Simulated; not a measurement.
An input:

Input:
```yaml
crystal:
  lattice:
    - [-2.305, 2.305, 2.305]
    - [2.305, -2.305, 2.305]
    - [2.305, 2.305, -2.305]
  atoms:
    - { symbol: Eu, position: [0.0, 0.0, 0.0], spin: 7.0 }
kpoints:
  mp_grid: { grid: [10, 10, 10] }
basis: { xc_grid: 2 }
hamiltonian:
  xc: pbesol
  pseudopotentials: { kind: paw }
magnetization: { spin_polarized: true }
scf:
  occupations: { method: gaussian, width: 0.1 }
relax:
  f_tol: 0.02
  max_steps: 150
  cell: {}
output: { eigenvalues: true, populations: true }
```

Q: How many symmetry operations and irreducible k-points will the run report?

A: 48 operations, 47 of 1000 k-points.

Q: With a cutoff of 420 eV, how many plane waves at Γ?

A: 959.

It took very roughly 70 core-seconds on shared server cores.

Space group Im-3m (bcc (W type)). The PBEsol relaxation kept the symmetry of its start. The runs shown start from the moments given; the last run of the workflow is ferromagnetic, chosen from 3 collinear starts compared on coarse meshes (ties went to the first, and starts can fall back to one state), not a proven ground state. Textbook magnetic order: helical. Caveat: open 4f shells can settle in a state that is not the lowest. No Hubbard U is applied. Scalar-relativistic: spin–orbit coupling is off unless named, which matters more the heavier the elements.

Potentials: the later of the program's two PAW sets.

The program is a plane-wave DFT code.
